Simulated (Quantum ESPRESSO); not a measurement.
**Quadrupole interaction in HgS**

```
HgS
1.0
    4.19636     0.00000     0.00000
   -2.09818     3.63415     0.00000
    0.00000     0.00000     6.87025
Hg S
2 2
Cartesian
  2.09818   1.21138   3.43595
  0.00000   2.42277   0.00082
  2.09818   1.21138   6.01064
  0.00000   2.42277   2.57552
```
Geometry: a computed entry of the Materials Project; it was not checked against measured cells. It is HgS in P6₃mc; whether this form has been observed was not checked. Stability against distortions was not tested.

Computed: field gradients by the PAW reconstruction of the field gradient on a scalar-relativistic PBE ground state (a modified build of Quantum ESPRESSO, JTH datasets), 20 Ha, k-mesh 11×11×6 through Γ.

| site | site symmetry | Vzz (10²¹ V/m²) | η_Q | ∣C_Q∣ (MHz) |
|---|---|---|---|---|
| Hg (atoms 1, 2) | 3m | 0.30 | 0.00 | 2.81 (²⁰¹Hg) |
| S (atoms 3, 4) | 3m | 0.20 | 0.00 | 0.33 (³³S) |

Quadrupole moments taken as inputs (sizes, barn, from the tables of PySCF and pymatgen): ²⁰¹Hg 0.387, ³³S 0.0678.

Convention: |Vzz| is the largest principal value, η_Q = (Vxx − Vyy)/Vzz, |C_Q| = |eQVzz/h|. Cores are frozen. Against all-electron runs on small test molecules, this scheme's |Vzz| missed by −3 % on S. Hg had no test against all-electron runs. Spin–orbit coupling is left out, a limit on Hg.
